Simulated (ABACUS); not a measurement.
A self-consistent single point of SrTiO3 (P4mm, 5 atoms in the cell; from Materials Project mp-5229, changed as shown) with ABACUS.

Computed with PBE, PseudoDojo 0.5 standard norm-conserving PBE (tails mended) pseudopotentials (plane waves; ABACUS).

The change in words: atom 1 moved by -0.04 angstrom along x. Reference geometry (Pm-3m):
```xyz
5
Lattice="3.9127 0.0000 0.0000 0.0000 3.9127 0.0000 0.0000 0.0000 3.9127" Properties=species:S:1:pos:R:3 pbc="T T T"
Sr     0.0000     0.0000     0.0000
Ti     1.9564     1.9564     1.9564
O      1.9564     0.0000     1.9564
O      0.0000     1.9564     1.9564
O      1.9564     1.9564     0.0000
```

Reference input (self-consistent single point, DFT, PBE, plane waves, PseudoDojo 0.5 standard norm-conserving PBE (tails mended) pseudopotentials): KPT = Gamma 6 6 6 0 0 0; basis_type = pw; dft_functional = PBE; ecutwfc = 84 Ry; smearing_method = gaussian; smearing_sigma = 0.00367493 Ry; potentials = PseudoDojo 0.5 standard norm-conserving PBE (tails mended); symmetry = 1; symmetry_prec = 1e-05; ks_solver = dav_subspace; scf_nmax = 100; scf_thr = 1.0e-09 Ry. This run's input differs from it in these lines:

```diff
@@ -38,3 +38,3 @@
 1
-   0.0000000000    0.0000000000    0.0000000000 1 1 1
+  -0.0102230000    0.0000000000    0.0000000000 1 1 1
```

Output, abridged:

```
 SELF-CONSISTENT
 -------------------------------------------
                                 init_chg = atomic

 PW ALGORITHM --------------- ION=   1  ELEC=   1--------------------------------

 Density error is 1.76254185271
                          Error Threshold = 0.01
 E_KohnSham     -286.1524220147      -3893.3034359002
 E_Fermi        0.7857272337         10.6903674522

 PW ALGORITHM --------------- ION=   1  ELEC=   2--------------------------------

 Density error is 23.2312904205
                          Error Threshold = 0.00440635463177
 E_KohnSham     -283.3635008118      -3855.3582162687
   [... lines left out ...]

 Density error is 1.27885567571e-09
                          Error Threshold = 6.11982954135e-11
 E_KohnSham     -287.0827063706      -3905.9606039007
 E_Fermi        0.7999588675         10.8839987638

 PW ALGORITHM --------------- ION=   1  ELEC=  13--------------------------------

 Density error is 1.39349021917e-11
                          Error Threshold = 3.19713918927e-12
 E_KohnSham     -287.0827063708      -3905.9606039039
 E_KS(sigma->0) -287.0827063708      -3905.9606039039
 E_entropy(-TS) -0.0000000000        -0.0000000000
 E_Fermi        0.7999586598         10.8839959374
 charge density convergence is achieved
 final etot is -3905.9606039 eV
 EFERMI = 10.883995937 eV

 STATE ENERGY(eV) AND OCCUPATIONS    NSPIN == 1
   [... 27 lines left out ...]

 TOTAL-FORCE (eV/Angstrom)
                       Sr1         0.1430713925         0.0000000000         0.0000000000
                       Ti1        -0.1185050216         0.0000000000         0.0000000000
                        O1         0.0110767743         0.0000000000         0.0000000000
                        O2        -0.0467199195         0.0000000000         0.0000000000
                        O3         0.0110767743         0.0000000000         0.0000000000

 TOTAL-STRESS (KBAR)
        27.9063122691         0.0000000000         0.0000000000
         0.0000000000        27.9840701897         0.0000000000
         0.0000000000         0.0000000000        27.9840701897
 TOTAL-PRESSURE: 27.958151 KBAR

 --------------------------------------------
 !FINAL_ETOT_IS -3905.9606039038944800 eV
 --------------------------------------------
```

The run converged in 13 iterations. Against the reference run the free energy is nearly the same (within 1 meV/atom), the pressure hardly changes (2.76 to 2.80 GPa), the largest force goes from 0.000 to 0.143 eV/Å and the gap on the mesh moves little (1.896 to 1.895 eV).

The structure comes from a collection of computed structures, made at another level of theory; the collection holds predicted forms beside known ones.

Cost on one core: about 90 core-seconds (a rough figure).

“Tails mended”: in these copies of the files the far tail of each local potential was reset to the Coulomb form.
